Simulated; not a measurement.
Au5Cl and its competing phases

Method: DFT PBE, scalar-relativistic, plane waves, PAW. All cells share a 420 eV cutoff and Γ-centred k meshes spaced at most about 0.3 Å⁻¹ (about 0.25 or finer for metals, 2π included). No spin polarisation.

Energies over the elements count from the elements' standard structures at the same level (Cl₂ as a molecule), with no fitted energy shifts.

Temperature and zero-point effects are left out. Spin–orbit coupling, which can matter for Au, is left out.

The competitors are the elements and 4 reference phases of this chemical system (from databases or known types: AuCl, AuCl2, AuCl3, AuCl4), relaxed at the same level; other known phases may be missing.

The candidate was reached from: random cell.

```
CELL_PARAMETERS angstrom
9.28278 0.00000 0.00000
-4.64139 8.03912 0.00000
0.00000 0.00000 2.65700
ATOMIC_POSITIONS crystal
Au 0.33333 0.66667 0.00000
Au 0.66667 0.33333 0.00000
Au 0.50000 0.00000 0.00000
Au 0.00000 0.50000 0.00000
Au 0.50000 0.50000 0.00000
Cl 0.00000 0.00000 0.50000
```

**Question.** Into what would it decompose?

**Answer.** Its formation energy is 0.477 eV/atom. The lowest competing mixture at this composition is this:

| phase | space group | source | share of atoms | ΔE_f (eV/atom) |
| --- | --- | --- | --- | --- |
| Au | - | element | 0.6667 | -0.0026 |
| AuCl | I4_1/amd (No. 141) | Materials Project | 0.3333 | -0.252 |

The lowest database cell of Au (-0.0026) lies slightly below the reference, hence the non-zero entry.

The mixture lies at -0.086 eV/atom, and the candidate lies 0.56 eV/atom above it. The candidate matches no cell in the subsets of the Crystallography Open Database and the Materials Project at hand. The margin is far too high for a likely synthesis.
